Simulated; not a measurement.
A starting guess for YSi₂:

```xyz
6
Lattice="-4.1331 4.1331 3.3257 4.1331 -4.1331 3.3257 4.1331 4.1331 -3.3257" Properties=species:S:1:pos:R:3 pbc="T T T"
Si     1.3061     5.4392     0.0000
Si     1.3061     2.8271     3.3257
Si     2.8271     1.3061     0.0000
Si     2.8271    -1.3061     3.3257
Y      0.0000     0.0000     1.6628
Y      0.0000     0.0000     4.9885
```

**Question.** What pressure and largest force component does the unnamed program at the r²SCAN level (PAW) find here?

**Answer.** -11.3 GPa and 0.40 eV/Å.

**Question.** Cell and atoms are relaxed under the start's symmetry. What changes?

**Answer.** The volume shrinks by 44.0 % and the energy changes by -1736 meV/atom; space group P4/mmm (from I4/mcm). Structure at the end of this first relaxation, on a coarse k-mesh:
```xyz
6
Lattice="-2.6538 2.6538 4.5201 2.6538 -2.6538 4.5201 2.6538 2.6538 -4.5201" Properties=species:S:1:pos:R:3 pbc="T T T"
Si     1.3269     3.9807     0.0000
Si     1.3269     1.3269     4.5201
Si     1.3269     1.3269     0.0000
Si     1.3269    -1.3269     4.5201
Y      0.0000     0.0000     2.2601
Y      0.0000     0.0000     6.7802
```

The cell is a constructed one: a structure type filled with these elements; neither database checked (COD, Materials Project) lists it. COD files the formula under space group No. 191, so this cell is another polymorph or a model. Its standing as an ambient phase is unchecked. The cell was relaxed with r²SCAN under the symmetry of its start; whether a distortion lowers the energy is not shown. The run is not spin-polarised.

Potentials: the later of the program's two PAW sets.
